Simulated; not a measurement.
**How far is this TiTe2 from the hull?**

Method: DFT PBE, scalar-relativistic, plane waves, PAW. Settings: cutoff 420 eV, Γ-centred meshes spaced at most about 0.3 Å⁻¹, and about 0.25 Å⁻¹ or finer for metals (2π included), Gaussian smearing. No spin polarisation.

Energies over the elements count from the elements' standard structures at the same level, with no fitted energy shifts.

These are static total energies at zero pressure. Weakly bound directions are ill-defined at this level, which has no dispersion term (P-3m1), and this can change margins and order among such cells. These runs have no spin–orbit coupling, which can matter for Te. The reference form of Te is held partly by dispersion forces, which this level lacks.

The competitors are the elements and 6 reference phases of this chemical system (from databases or known types: Ti2Te3, Ti3Te4, Ti5Te4, Ti5Te8, TiTe, TiTe2), relaxed at the same level; other known phases may be missing.

The candidate was reached from: LaBr2 type. Only a and b repeat, and vacuum parts the sheet from its images along c.

```
CELL_PARAMETERS angstrom
3.74777 0.00000 0.00000
-1.87389 3.24567 0.00000
0.00000 0.00000 30.92914
ATOMIC_POSITIONS crystal
Ti 0.00000 0.00000 0.29099
Te 0.33333 0.66667 0.23324
Te 0.33333 0.66667 0.34874
```

Question: Where does it stand against these competitors?

Answer: Not the lowest form: another structure of the same formula lies lower. Its formation energy is -0.590 eV/atom. The lowest competing phase at this composition is this:

| phase | space group | source | share of atoms | ΔE_f (eV/atom) |
| --- | --- | --- | --- | --- |
| TiTe2 | P-3m1 (No. 164) | COD | 1.0000 | -0.702 |

The candidate lies 112 meV/atom above this phase. The rivals are bulk phases, so the margin includes the cost of making a free sheet. Checks: no imaginary mode at Γ (other wave vectors untested).
